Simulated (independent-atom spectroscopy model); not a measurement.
**X-ray reflectivity of SiO₂ / WS₂ / Si**

Simulated: specular X-ray reflectivity by Parratt recursion with Névot-Croce roughness and Henke factors; no beam divergence or background; θ is the grazing angle of incidence, not 2θ. Photon energy 10000 eV; layers from the top.

| layer | density (g/cm³) | thickness (nm) | roughness of its top (nm) |
| --- | --- | --- | --- |
| SiO₂ | 2.12 | 5.58 | 0.28 |
| WS₂ | 7.22 | 1.84 | 0.61 |
| Si | 2.33 | substrate | 0.57 |

| θ (°) | log₁₀ R |
| --- | --- |
| 0.1 | -0.01 |
| 0.15 | -0.02 |
| 0.2 | -0.46 |
| 0.25 | -0.93 |
| 0.3 | -1.37 |
| 0.35 | -1.85 |
| 0.4 | -2.39 |
| 0.45 | -2.79 |
| 0.5 | -2.72 |
| 0.55 | -2.57 |
| 0.6 | -2.50 |
| 0.65 | -2.52 |
| 0.7 | -2.60 |
| 0.75 | -2.74 |
| 0.8 | -2.95 |
| 0.85 | -3.22 |
| 0.9 | -3.57 |
| 0.95 | -3.96 |
| 1 | -4.17 |
| 1.05 | -4.06 |
| 1.1 | -3.93 |
| 1.15 | -3.88 |
| 1.2 | -3.90 |
| 1.25 | -4.00 |
| 1.3 | -4.17 |
| 1.35 | -4.42 |
| 1.4 | -4.79 |
| 1.45 | -5.37 |
| 1.5 | -6.53 |
| 1.55 | -6.01 |
| 1.6 | -5.50 |
| 1.65 | -5.32 |
| 1.7 | -5.28 |
| 1.75 | -5.35 |
| 1.8 | -5.48 |
| 1.85 | -5.65 |
| 1.9 | -5.81 |
| 1.95 | -5.90 |
| 2 | -5.91 |
| 2.05 | -5.90 |
| 2.1 | -5.92 |
| 2.15 | -5.98 |
| 2.2 | -6.10 |
| 2.25 | -6.25 |
| 2.3 | -6.42 |
| 2.35 | -6.54 |
| 2.4 | -6.56 |
| 2.45 | -6.53 |
| 2.5 | -6.49 |
| 2.55 | -6.48 |
| 2.6 | -6.52 |
| 2.65 | -6.59 |
| 2.7 | -6.70 |
| 2.75 | -6.83 |
| 2.8 | -6.95 |
| 2.85 | -7.05 |
| 2.9 | -7.10 |
| 2.95 | -7.13 |
| 3 | -7.15 |
| 3.05 | -7.17 |

The reflectivity stays below one half from 0.2° on. Away from its ends the grid shows 4 minima deeper than 0.02 in log₁₀ R, and log₁₀ R is -7.2 at 3.05°.
